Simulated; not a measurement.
A starting guess for GdN:

```xyz
2
Lattice="2.9400 0.0000 0.0000 0.0000 2.9400 0.0000 0.0000 0.0000 2.9400" Properties=species:S:1:pos:R:3 pbc="T T T"
Gd     0.0000     0.0000     0.0000
N      1.4700     1.4700     1.4700
```
Starting moments (μB, in the order of the atoms Gd N): 7.0 0.0.

**Question.** What pressure does PBE in a plane-wave PAW code find here?

**Answer.** 16.2 GPa.

**Question.** Cell and atoms are relaxed under the start's symmetry. What changes?

**Answer.** The volume grows by 9.8 % and the energy changes by -58 meV/atom; space group Pm-3m. Structure at the end of this first relaxation, on a coarse k-mesh:
```xyz
2
Lattice="3.0329 0.0000 0.0000 0.0000 3.0329 0.0000 0.0000 0.0000 3.0329" Properties=species:S:1:pos:R:3 pbc="T T T"
Gd     0.0000     0.0000     0.0000
N      1.5164     1.5164     1.5164
```

The cell is a constructed one: a structure type filled with these elements; neither database checked (COD, Materials Project) lists it. COD files the formula under space group No. 225, so this cell is another polymorph or a model. Its standing as an ambient phase is unchecked. The PBE relaxation kept the symmetry of its start; whether a distortion lowers the energy is not shown. The runs shown start from the moments given; the last run of the workflow is ferromagnetic, chosen from 3 collinear starts compared on coarse meshes (ties went to the first, and starts can fall back to one state), not a proven ground state. The 4f shell is in the valence, and the state reached may lie above the lowest one. No Hubbard U is applied. Spin–orbit coupling is left out wherever it is not named.

Potentials: the earlier of the program's two PAW sets.
